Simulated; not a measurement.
Relaxed-ion elastic tensor of TiNi$_{3}$ in space group P6_3/mmc (No. 194; Ti on 2c, Ti on 2a, Ni on 6g, Ni on 6h) in GPa (Voigt order), the unnamed program at the PBEsol level (PAW); density 8.26 g/cm³, 11.26 Å³ per atom.

```
 373   149   125   0.0   0.0   0.0
 149   373   125   0.0   0.0   0.0
 125   125   403   0.0   0.0   0.0
 0.0   0.0   0.0  93.7   0.0   0.0
 0.0   0.0   0.0   0.0  93.7   0.0
 0.0   0.0   0.0   0.0   0.0   112
```

Question: Is the crystal mechanically stable?

Answer: Yes: the smallest eigenvalue of C is 93.7 GPa.

Question: Work out the Voigt, Reuss and Hill averages.

Answer: K_V = 216, K_R = 216, K_H = 216; G_V = 110, G_R = 108, G_H = 109 GPa.

Question: Give Young's modulus, Poisson's ratio, Pugh's ratio and the universal anisotropy index.

Answer: E = 9KG/(3K + G) = 280 GPa; ν = 0.28; K/G = 1.98 (ductile by the Pugh limit of 1.75); A_U = 5G_V/G_R + K_V/K_R − 6 = 0.10.

Question: Estimate the sound speeds and the Debye temperature.

Answer: v_l = √((K + 4G/3)/ρ) = 6620 m/s, v_t = √(G/ρ) = 3630 m/s, mean 4050 m/s; Θ = (h/k)(3n/4πV)^(1/3) v_m = 538 K.

Question: How much does each axis shrink under pressure?

Answer: Linear compressibilities β_i = Σ_j S_ij (j = 1 to 3): x 1.6, y 1.6, z 1.5 per TPa.

The workflow started from a Materials Project entry (that database holds measured and hypothetical structures alike); the Crystallography Open Database files this formula in space group No. 194, but the cells were not matched. Its standing as an ambient phase is unchecked. The cell was relaxed with PBEsol under the symmetry of its start; whether a distortion lowers the energy is not shown. No spin polarisation was allowed. As this level gives no gap, shear constants depend on the k-mesh and smearing (Fermi–Dirac, 0.1 eV here).

Potentials: the later of the program's two PAW sets.
